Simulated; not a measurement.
## Computed properties of TaC

TaC:
```xyz
2
Lattice="0.0000 2.3953 2.3953 2.3953 0.0000 2.3953 2.3953 2.3953 0.0000" Properties=species:S:1:pos:R:3 pbc="T T T"
Ta     0.0000     0.0000     0.0000
C      1.1977     1.1977     1.1977
```

Space group F-43m (No. 216), zinc blende; conventional cell a = 4.791 Å, b = 4.791 Å, c = 4.791 Å, α = 90.00°, β = 90.00°, γ = 90.00°.

Method: plane-wave PAW PBEsol. Geometry: relaxed at this level of theory. Other levels are named where they apply.

**Cell and energy**

| Quantity | Result |
|---|---|
| Volume per atom | 13.74 Å³ |
| Density | 11.66 g/cm³ |
| Formation energy from the elements (no fitted shifts) | -0.059 eV/atom |

**Electronic structure**

| Item | Value |
|---|---|
| Electronic character | metallic (no gap) |
| Density of states at the Fermi level | 0.36 states/eV per atom (mean over ±0.08 eV) |
| Gap with spin–orbit coupling | none (metallic) |

**Mechanics**

| Item | Value |
|---|---|
| Bulk modulus (Birch–Murnaghan fit) | 237 GPa |
| Pressure derivative B′ | 4.0 |
| Elastic constants (relaxed ions, GPa) | C11 = 336, C12 = 188, C44 = 85.7 |
| Mechanical stability | stable (all eigenvalues of C positive) |
| Hill bulk and shear moduli | 237 and 80.9 GPa |
| Young's modulus | 218 GPa |
| Poisson's ratio | 0.35 |
| Debye temperature from the elastic constants | 368 K |

**Phonons**

| Item | Value |
|---|---|
| Highest zone-centre frequency | 631 cm⁻¹ |
| Zone-centre stability | no imaginary mode at Γ |

The start of the workflow was typed in or built on a structure type; neither database checked (COD, Materials Project) lists it. It is not the phase usual at ambient conditions (space group No. 225). The cell was relaxed with PBEsol under the symmetry of its start. The run is not spin-polarised. As this level gives no gap, shear constants depend on the k-mesh and smearing (Fermi–Dirac, 0.1 eV here). As this level gives no gap, phonon frequencies hold no LO–TO term and depend on the k-mesh and smearing (Fermi–Dirac, 0.1 eV here). The references are the lowest solids computed at this level, not always the standard phases. Scalar-relativistic: spin–orbit coupling is off unless named, which matters more the heavier the elements.

Potentials: the earlier of the program's two PAW sets. The files were generated under PBE; for other functionals the program regenerates the frozen cores, and for LDA and PBEsol the local potential too.
